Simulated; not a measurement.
YPt3 in space group I4/mmm (No. 139; Pt on 2b, Pt on 4d, Y on 2a) at seven volumes, PBEsol in a plane-wave PAW code, shape and atoms relaxed at each. One row is withheld.

| V (Å³/atom) | P (GPa) |
|---|---|
| 15.526 | 22.04 |
| 16.038 | 13.34 |
| 16.550 | 6.07 |
| 17.062 | 0.00 |
| 17.574 | ? |
| 18.086 | -9.33 |
| 18.598 | -12.88 |

**Question.** Fit the shown pressures and predict the withheld one.

**Answer.** Third-order Birch–Murnaghan: P = (3/2)B₀(x^(7/2) − x^(5/2))[1 + (3/4)(B′ − 4)(x − 1)] with x = (V₀/V)^(2/3). Least squares on the six rows gives V₀ = 17.062 Å³/atom, B₀ = 184.9 GPa, B′ = 4.95. At V = 17.574, x = 0.9805 and P = -5.08 GPa. The run itself gave -5.08 GPa.

A made-up cell: these elements were put on the sites of a structure type; neither database checked (COD, Materials Project) lists it. COD files the formula under space group No. 221. Its standing as an ambient phase is unchecked. The PBEsol relaxation kept the symmetry of its start; its stability against distortions is not shown here. The run is not spin-polarised. Scalar-relativistic: spin–orbit coupling is off unless named, which matters more the heavier the elements.

Potentials: the earlier of the program's two PAW sets. The files were generated under PBE; for other functionals the program regenerates the frozen cores, and for LDA and PBEsol the local potential too.
